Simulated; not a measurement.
# SrZnAsF: F jump into a vacancy

The calculation used an electronic-structure code, DFT PBE, scalar-relativistic, plane waves, PAW. Settings: plane waves to 420 eV, k-mesh 4×4×4 (Γ-centred), Gaussian smearing 0.05 eV. No spin polarisation.

The perfect supercell:

```
CELL_PARAMETERS angstrom
-4.13662 -4.13662 0.00000
4.13662 -4.13662 0.00000
0.00000 0.00000 9.21589
ATOMIC_POSITIONS crystal
Sr 0.75000 0.75000 0.84658
Sr 0.25000 0.25000 0.84658
Sr 0.25000 0.75000 0.15342
Sr 0.75000 0.25000 0.15342
Zn 0.00000 0.50000 0.50000
Zn 0.50000 0.00000 0.50000
Zn 0.50000 0.50000 0.50000
Zn 0.00000 0.00000 0.50000
As 0.25000 0.25000 0.33078
As 0.75000 0.75000 0.33078
As 0.25000 0.75000 0.66922
As 0.75000 0.25000 0.66922
F 0.00000 0.50000 0.00000
F 0.50000 0.00000 0.00000
F 0.50000 0.50000 0.00000
F 0.00000 0.00000 0.00000
```

Atom 13 (F) is removed, leaving a vacancy of charge +1 (uniform background), and atom 15 jumps 2.93 Å into it. The vacancy and the half-way point are each relaxed at fixed cell, keeping their symmetry. The supercell is small, and one in 4 of its F atoms is missing. It repeats after two jumps, so the jumping atom has a vacancy on both sides, which can shift the barrier from that beside a lone vacancy.

Question: How high does the half-way point lie?

Answer: 0.52 eV above the relaxed vacancy, with the jumping atom 0.00 Å off the straight line, where the cell's symmetry pins it, so a bent path, which could be lower, wasn't tried. This is the barrier if that point is a first-order saddle, which wasn't checked.

Cost: 2 runs of about 18 core-minutes in all, on Arm Neoverse N1 (shared hosts).